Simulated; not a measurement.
This run works on a generated trial structure, not on a known crystal.

Input and command of a plane-wave DFT calculation:

```yaml
crystal:
  lattice:
    - [3.53952697, 2.04354685, 6.03086554]
    - [-3.53952697, 2.04354685, 6.03086554]
    - [0.0, -4.0870937, 6.03086554]
  atoms:
    - { symbol: Rb, position: [0.0, 0.0, 0.5] }
    - { symbol: Rb, position: [0.5, 0.0, 0.0] }
    - { symbol: Rb, position: [0.0, 0.5, 0.0] }
    - { symbol: Rb, position: [0.0, 0.0, 0.0] }
    - { symbol: Pb, position: [0.60163883, 0.60163883, 0.60163883] }
    - { symbol: Pb, position: [0.39836117, 0.39836117, 0.39836117] }
    - { symbol: O, position: [0.68699104, 0.68699104, 0.68699104] }
    - { symbol: O, position: [0.31300896, 0.31300896, 0.31300896] }
    - { symbol: O, position: [0.10619631, 0.10619631, 0.10619631] }
    - { symbol: O, position: [0.89380369, 0.89380369, 0.89380369] }
basis:
  ecutwfc: 420
kpoints:
  mp_grid: { grid: [2, 2, 2] }
hamiltonian:
  xc: pbe
scf:
  occupations: { method: gaussian, width: 0.15 }
  lower_state_search: "off"
output:
  forces: true
  stress: true
  eigenvalues: true
relax:
  adjacent_minimum: "off"
  f_tol: 0.08
  max_steps: 16
  cell: { stress_tol: 0.8 }
```

```bash
dft run input.yaml --threads 1 --pin off --max-ram 2560MiB --backend cpu --events-out ev --progress --plain --runs-dir out
```

Processor: Arm Neoverse V2, 1 thread, on a host shared with other jobs.

Task: How long does it run, and how much memory does it take?

Result: About 72 s, peak memory 0.62 GiB. It solves 54 bands at 4 k points (after reduction by symmetry) with about 7971 plane waves (on the last cell), in 149 SCF iterations over 15 ionic steps.
